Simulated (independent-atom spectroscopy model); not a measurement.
X-ray reflectivity of CaF₂ / HfN / Si / Pt / SiO₂

Calculated: specular X-ray reflectivity by Parratt recursion with Névot-Croce roughness and Henke factors; no beam divergence or background; θ is the grazing angle of incidence, not 2θ. Photon energy 8047.8 eV; layers from the top.

| layer | density (g/cm³) | thickness (nm) | roughness of its top (nm) |
| --- | --- | --- | --- |
| CaF₂ | 3.1 | 5.09 | 0.35 |
| HfN | 11.92 | 28.5 | 0.39 |
| Si | 2.06 | 11.6 | 0.3 |
| Pt | 19.92 | 2.42 | 0.52 |
| SiO₂ | 2.2 | substrate | 0.29 |

(θ (°), log₁₀ R): (0.070, -0.01), (0.090, -0.01), (0.110, -0.01), (0.130, -0.02), (0.150, -0.02), (0.170, -0.02), (0.190, -0.03), (0.210, -0.03), (0.230, -0.04), (0.250, -0.04), (0.270, -0.05), (0.290, -0.06), (0.310, -0.07), (0.330, -0.08), (0.350, -0.10), (0.370, -0.12), (0.390, -0.16), (0.410, -0.22), (0.430, -0.37), (0.450, -0.80), (0.470, -0.91), (0.490, -1.37), (0.510, -1.42), (0.530, -1.29), (0.550, -2.10), (0.570, -1.71), (0.590, -1.11), (0.610, -1.06), (0.630, -1.36), (0.650, -1.70), (0.670, -1.25), (0.690, -1.07), (0.710, -1.22), (0.730, -1.81), (0.750, -1.94), (0.770, -1.46), (0.790, -1.47), (0.810, -2.01), (0.830, -2.72), (0.850, -1.71), (0.870, -1.53), (0.890, -1.76), (0.910, -2.29), (0.930, -1.85), (0.950, -1.51), (0.970, -1.50), (0.990, -1.77), (1.010, -2.18), (1.030, -1.99), (1.050, -1.78)

The reflectivity stays below one half from 0.43° on. Away from its ends the grid shows 7 minima deeper than 0.02 in log₁₀ R, and log₁₀ R is -1.8 at 1.05°.
